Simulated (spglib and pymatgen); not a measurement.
## LaSi$_{2}$ structure problem

An unreduced description of a crystal follows.

```yaml
crystal:
  lattice:
    - [0.00000, 0.00000, 13.61017]
    - [4.38834, 0.00000, 0.00000]
    - [2.19417, 2.19417, -6.80508]
  atoms:
    - { symbol: La, position: [0.01398, 0.63325, 0.78891] }
    - { symbol: La, position: [0.76398, 0.13325, 0.78891] }
    - { symbol: Si, position: [0.59975, 0.63325, 0.78891] }
    - { symbol: Si, position: [0.17821, 0.13325, 0.78891] }
    - { symbol: Si, position: [0.34975, 0.13325, 0.78891] }
    - { symbol: Si, position: [0.42821, 0.63325, 0.78891] }
```

**Question.** What is the symmetry of this crystal? Give space group, standard cell and sites.

**Answer.** Tetragonal, point group 4/mmm, Pearson symbol tI12; the primitive cell holds 6 atoms. Sites, in one of the equivalent choices of origin:

Space group I4₁/amd, origin choice 1 (No. 141); a = b = 4.388 Å, c = 13.610 Å, α = β = γ = 90.00°

```
atom  site  symmetry       x       y       z
----  ----  --------  ------  ------  ------
La      4b      -4m2  0.0000  0.0000  0.5000
Si      8e      2mm.  0.0000  0.0000  0.0858
```

The structure is the DFT-relaxed one (GGA, GGA+U or r2SCAN) of Materials Project entry mp-2062. Worked out with spglib and pymatgen to 0.01 Å.
